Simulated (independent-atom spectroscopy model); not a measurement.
X-ray reflectivity of CuO / WO₃ / Ga₂O₃ / Sn / SiO₂

Simulated: specular X-ray reflectivity by Parratt recursion with Névot-Croce roughness and Henke factors; no beam divergence or background; θ is the grazing angle of incidence, not 2θ. Photon energy 17479.3 eV; layers from the top.

| layer | density (g/cm³) | thickness (nm) | roughness of its top (nm) |
| --- | --- | --- | --- |
| CuO | 6.15 | 2.37 | 0.49 |
| WO₃ | 6.34 | 3.63 | 0.2 |
| Ga₂O₃ | 5.2 | 24.5 | 0.99 |
| Sn | 7.07 | 21.4 | 0.89 |
| SiO₂ | 2.2 | substrate | 0.17 |

```tsv
θ (°)	log₁₀ R
0.06	-0.02
0.07	-0.02
0.08	-0.02
0.09	-0.03
0.1	-0.03
0.11	-0.04
0.12	-0.05
0.13	-0.07
0.14	-0.11
0.15	-0.33
0.16	-0.33
0.17	-0.84
0.18	-0.80
0.19	-1.25
0.2	-0.95
0.21	-1.07
0.22	-2.20
0.23	-1.28
0.24	-1.42
0.25	-2.01
0.26	-1.55
0.27	-1.71
0.28	-2.81
0.29	-1.87
0.3	-1.75
0.31	-2.33
0.32	-2.55
0.33	-2.10
0.34	-2.42
0.35	-3.15
0.36	-2.27
0.37	-2.22
0.38	-2.90
0.39	-3.10
0.4	-2.48
0.41	-2.67
0.42	-3.55
0.43	-2.77
0.44	-2.58
0.45	-3.06
0.46	-3.81
0.47	-2.82
0.48	-2.79
0.49	-3.43
0.5	-3.51
0.51	-2.95
0.52	-3.10
0.53	-4.27
0.54	-3.38
0.55	-3.02
0.56	-3.29
0.57	-4.70
0.58	-3.51
0.59	-3.27
0.6	-3.72
0.61	-4.61
0.62	-3.49
0.63	-3.40
0.64	-4.04
0.65	-4.53
```

The reflectivity stays below one half from 0.15° on. Away from its ends the grid shows 14 minima deeper than 0.02 in log₁₀ R, and log₁₀ R is -4.5 at 0.65°. Above the critical angle this step would barely resolve the fastest fringes.
